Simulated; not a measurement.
With DFT-PBEsol with PAW potentials, Si₃Ge in the tetragonal phase (P-4m2; Si on 2g, Si on 1a, Ge on 1c) relaxes to a = 3.881 Å, c = 5.478 Å. Si on 2g has 4 nearest neighbours from 2.36 Å (tetrahedral); Si on 1a has 4 nearest neighbours from 2.36 Å (tetrahedral); Ge has 4 nearest neighbours from 2.39 Å (tetrahedral). Against the elements it lies at 0.011 eV/atom, with no fitted shifts.

The Kohn–Sham gap is 0.25 eV (indirect). The valence maximum lies at Γ and the conduction minimum at M. HSE06 on the same cell gives 0.92 eV. Gap from PBEsol with spin–orbit coupling: 0.21 eV. Electrons at the band edge weigh 0.18, 0.40, 0.40 mₑ (principal values).

The bulk modulus is 874 kbar. The relaxed-ion elastic constants in GPa are C11 = 175, C12 = 30.9, C13 = 57.7, C33 = 146, C44 = 71.2, C66 = 45.0. The elastic constants imply a Debye temperature near 521 K. Without the LO–TO term the highest mode at Γ lies at 487 cm^-1.

The start of the workflow was typed in or built on a structure type; neither database checked (COD, Materials Project) lists it. Whether it is the stable phase at ambient conditions was not checked. The PBEsol relaxation kept the symmetry of its start; its stability against distortions is not shown here. The references are the lowest solids computed at this level, not always the standard phases. Spin–orbit coupling is left out wherever it is not named.

Potentials: the earlier of the program's two PAW sets. The files were generated under PBE; for other functionals the program regenerates the frozen cores, and for LDA and PBEsol the local potential too.
